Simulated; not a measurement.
Phonons of a relaxed structure of TaN by density-functional perturbation theory (low response-accuracy setting, no LO–TO term) at Γ and zone-boundary points with q components 0 or ½ of the primitive reciprocal vectors. These are r2SCAN (plane waves to 500 eV, PAW, scalar-relativistic) values and carry that method's errors. Γ-centred k-mesh 14×14×12, Fermi–Dirac smearing 0.05 eV. The values are rounded to 5 cm⁻¹; in metals and narrow-gap cells they move by 10 % and more with mesh and smearing.

```
TaN
1.0
    2.93622     0.00000     0.00000
   -1.46811     2.54284     0.00000
    0.00000     0.00000     2.88489
Ta N
1 1
Direct
  0.00000   0.00000   0.00000
  0.66667   0.33333   0.50000
```

Space group P-6m2 (No. 187), AFLOW prototype AB_hP2_187_d_a (B_h, as in WC).

Are there soft modes? Where, and how strong?

No instability shows at these points (nothing beyond 15i cm⁻¹, the threshold used here). Other wavevectors were not sampled, so this does not prove stability.

Give the phonon wavenumbers.


| q | wavenumbers (cm⁻¹; i marks imaginary) |
|---|---|
| Γ | 0 (×3), 530 (×2), 550 |
| M (½, 0, 0) | 180 (×2), 270, 530, 560, 600 |
| A (0, 0, ½) | 150 (×2), 290, 490 (×2), 635 |
| L (½, 0, ½) | 200, 235, 245, 560, 590, 605 |

No spin polarisation in the result.

The first start was generated by placing the elements on the sites of a structure type. A measured structure of TaN has the same space group, P-6m2 (No. 187); the sites were not compared with it. Another known form has space group No. 225.
